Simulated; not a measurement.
Input:

TiC:
```cif
data_C2Ti2
_chemical_formula_sum 'Ti2 C2'
_space_group_name_H-M_alt 'P 1'
_space_group_IT_number 1
_cell_length_a 5.72236
_cell_length_b 5.72236
_cell_length_c 5.72236
_cell_angle_alpha 151.448
_cell_angle_beta 151.448
_cell_angle_gamma 40.820
loop_
_space_group_symop_operation_xyz
  'x, y, z'
loop_
_atom_site_label
_atom_site_type_symbol
_atom_site_fract_x
_atom_site_fract_y
_atom_site_fract_z
_atom_site_occupancy
Ti1 Ti 0.00661 0.00661 0.00000 1
Ti2 Ti 0.75661 0.25661 0.50000 1
C1 C 0.40939 0.40939 0.00000 1
C2 C 0.15939 0.65939 0.50000 1
```

This is the PBE-relaxed structure.

Question: All from PBE in a plane-wave PAW code, unless another level is named. Predict the electronic character.

Answer: metallic (no gap).

Question: Next, the density of states at the Fermi level?

Answer: 0.37 states/eV per atom (mean over ±0.08 eV).

Question: Give the formation energy from the elements (no fitted shifts).

Answer: -11 kJ/mol-atom.

Space group I4_1md. A made-up cell: these elements were put on the sites of a structure type; neither database checked (COD, Materials Project) lists it. It is not the phase usual at ambient conditions (space group No. 225). The PBE relaxation kept the symmetry of its start; its stability against distortions is not shown here. No spin polarisation was allowed. The references are the lowest solids computed at this level, not always the standard phases.

Potentials: the later of the program's two PAW sets.
